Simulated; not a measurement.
Computed energy against volume: NaNbO3 (cubic perovskite)

NaNbO3 (cubic perovskite)

```cif
data_NaNbO3
_chemical_formula_sum 'Na1 Nb1 O3'
_space_group_name_H-M_alt 'Pm-3m'
_space_group_IT_number 221
_space_group_name_Hall '-P 4 2 3'
_cell_length_a 3.94835
_cell_length_b 3.94835
_cell_length_c 3.94835
_cell_angle_alpha 90.000
_cell_angle_beta 90.000
_cell_angle_gamma 90.000
loop_
_atom_site_label
_atom_site_type_symbol
_atom_site_symmetry_multiplicity
_atom_site_Wyckoff_symbol
_atom_site_fract_x
_atom_site_fract_y
_atom_site_fract_z
_atom_site_occupancy
Na1 Na 1 a 0.00000 0.00000 0.00000 1
Nb1 Nb 1 b 0.50000 0.50000 0.50000 1
O1 O 3 c 0.00000 0.50000 0.50000 1
```

The volume is varied about the relaxed value V₀ at fixed cell shape. Symmetry pins the atoms to their sites.

Computed with r2SCAN (plane waves to 500 eV, PAW, scalar-relativistic). k mesh 8×8×8 (Γ-centred), Fermi-Dirac smearing 0.05 eV. The energy includes the smearing's −TS. Stress and pressure are positive under compression. NaNbO3 is run without spin polarisation. NaNbO3 was relaxed with its symmetry unable to fall. This is a high-temperature form of NaNbO3. ΔE is measured from the relaxed starting cell.

```
V (Å³/cell)  ΔE (meV/atom)  P (GPa)
-----------  -------------  -------
57.86                 30.7     14.1
58.78                 16.8     10.1
59.71                  7.3      6.5
60.63                  1.8      3.1
61.55                  0.0      0.0
62.48                  1.7     -2.9
63.40                  6.5     -5.5
64.32                 14.3     -8.0
65.25                 24.8    -10.2
```

What the scan shows:

```
Quantity                                                   Value
-------------------------------------------------  -------------
Pressure at the smallest volume                         14.1 GPa
Energy cost of the largest compression             30.7 meV/atom
Energy cost of the largest expansion               24.8 meV/atom
Bulk modulus B₀ (third-order Birch-Murnaghan fit)        199 GPa
Pressure derivative B₀′ (fit)                                4.4
Equilibrium volume of the fit                      12.31 Å³/atom
Pressure for 5 % compression (fit)                      11.4 GPa
```

(A scan under strain: stresses follow from slopes of the energy per volume, elastic moduli from its curvatures.)
